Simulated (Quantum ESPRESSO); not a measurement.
Field gradients of Li₃P from a PBE PAW density (pw.x of a modified build of Quantum ESPRESSO, JTH datasets) with the all-electron reconstruction of Petrilli and co-workers. The input of pw.x:

```
&CONTROL
  calculation = 'scf'
  prefix = 'x'
  pseudo_dir = './pseudo'
  outdir = './out'
  tprnfor = .true.
/
&SYSTEM
  ibrav = 0
  nat = 8
  ntyp = 2
  ecutwfc = 40
  ecutrho = 160
  occupations = 'fixed'
  nbnd = 18
/
&ELECTRONS
  conv_thr = 1e-11
/
ATOMIC_SPECIES
Li 6.940 Li.GGA_PBE-JTH.UPF
P 30.974 P.GGA_PBE-JTH.UPF
CELL_PARAMETERS angstrom
    4.219269997651     0.000000000000     0.000000000000
   -2.109634998825     3.653995003391     0.000000000000
    0.000000000000     0.000000000000     7.547060000000
ATOMIC_POSITIONS crystal
Li     0.000000000000     0.000000000000     0.250000000000
Li     0.000000000000     0.000000000000     0.750000000000
Li     0.333333333333     0.666666666667     0.583600000000
Li     0.666666666667     0.333333333333     0.416400000000
Li     0.666666666667     0.333333333333     0.083600000000
Li     0.333333333333     0.666666666667     0.916400000000
P      0.333333333333     0.666666666667     0.250000000000
P      0.666666666667     0.333333333333     0.750000000000
K_POINTS automatic
6 6 3 0 0 0
```
Geometry: a computed entry of the Materials Project; it was not checked against measured cells. It is Li3P in P6₃/mmc; whether this form has been observed was not checked. Stability against distortions was not tested.

Vzz is the sum of three terms, each taken along its main axis: the smooth valence density, the ions (nucleus and frozen core) with the augmentation charges of all other spheres, and the all-electron minus smooth density in the atom's own sphere. The split hangs on the datasets.  Cores are frozen. Against all-electron runs on small test molecules, this scheme's |Vzz| missed by +6 % on Li. P had no test against all-electron runs.

```json
[
 {"site": "Li1 (atoms 1, 2)", "smooth valence density": "0.170", "ions and other spheres": "-0.141", "own sphere": "(withheld)", "Vzz (a.u.)": "(withheld)"},
 {"site": "P (atoms 7, 8)", "smooth valence density": "0.029", "ions and other spheres": "-0.019", "own sphere": "(withheld)", "Vzz (a.u.)": "(withheld)"}
]
```

Question: Complete the blanks.

Answer: 
- Li1 (atoms 1, 2), own sphere: 0.005
- Li1 (atoms 1, 2), Vzz (a.u.): 0.033
- P (atoms 7, 8), own sphere: 0.123
- P (atoms 7, 8), Vzz (a.u.): 0.133
